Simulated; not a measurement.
W2CO2:
```yaml
crystal:
  lattice:
    - [2.87980, 0.00000, 0.00000]
    - [-1.43990, 2.49398, 0.00000]
    - [0.00000, 0.00000, 37.00000]
  atoms:
    - { symbol: O, position: [0.00000, 0.00000, 0.42901] }
    - { symbol: W, position: [0.66667, 0.33333, 0.46223] }
    - { symbol: C, position: [0.00000, 0.00000, 0.50000] }
    - { symbol: W, position: [0.33333, 0.66667, 0.53777] }
    - { symbol: O, position: [0.00000, 0.00000, 0.57099] }
```
The layer is periodic in x and y and isolated along z.

Relaxed with PBE.

### Question
Decompose the optical modes at Γ and say which are infrared and Raman allowed.

### Answer
Point group -3m: 2A1g + 2A2u + 2Eg + 2Eu. Infrared: A2u, Eu. Raman: A1g, Eg.

### Question
Assign frequencies (DFPT, the unnamed program at the PBE level (PAW)).

### Answer
Eg 110, A1g 185, Eg 427, Eu 442, Eu 589, A1g 663, A2u 665, A2u 780 cm⁻¹.

Space group P-3m1 (M2XT2 MXene (hcp sites)-type). The layer was typed in or built on a layer type; whether it exists free-standing was not checked. Symmetry was held in the PBE relaxation; its stability against distortions is not shown here. The run is not spin-polarised. No Hubbard U is applied. As this level gives no gap, phonon frequencies hold no LO–TO term and depend on the k-mesh and smearing (Fermi–Dirac, 0.1 eV here). Scalar-relativistic: spin–orbit coupling is off unless named, which matters more the heavier the elements.

Potentials: the later of the program's two PAW sets.
